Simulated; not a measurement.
YbNi2:
```xyz
6
Lattice="0.0000 3.5264 3.5264 3.5264 0.0000 3.5264 3.5264 3.5264 0.0000" Properties=species:S:1:pos:R:3 pbc="T T T"
Ni     0.8816     0.8816     0.8816
Ni     0.8816     2.6448     2.6448
Ni     2.6448     2.6448     0.8816
Ni     2.6448     0.8816     2.6448
Yb     3.5264     3.5264     3.5264
Yb     5.2897     5.2897     5.2897
```
Starting moments (μB, in the order of the atoms Ni Ni Ni Ni Yb Yb): 0.3 0.3 0.3 0.3 0.1 0.1.

This is the r²SCAN-relaxed structure.

Task: All from r²SCAN in a plane-wave PAW code, unless another level is named. Estimate the density of states at the Fermi level.

Result: 1.1 states/eV per atom (mean over ±0.08 eV).

Task: And the formation energy from the elements (no fitted shifts)?

Result: -31 kJ/mol of atoms.

Space group Fd-3m (cubic Laves (MgCu2 type)). The workflow started from an entry of the Crystallography Open Database (COD). Its standing as an ambient phase is unchecked. The cell was relaxed with r²SCAN under the symmetry of its start; its stability against distortions is not shown here. The final state is ferromagnetic, the only order run, not a proven ground state. Caveat: open 4f shells can settle in a state that is not the lowest. Other orbital occupations within this spin state were not tried. No Hubbard U is applied. Here the moment sits mainly on nickel and ytterbium carries only about 0.1 μB, so this is not the local-moment state of trivalent ytterbium (4f¹³) expected in real YbNi2. Both results belong to the state computed here. The references are the lowest solids computed at this level, not always the standard phases. Scalar-relativistic: spin–orbit coupling is off unless named, which matters more the heavier the elements.

Potentials: the later of the program's two PAW sets.
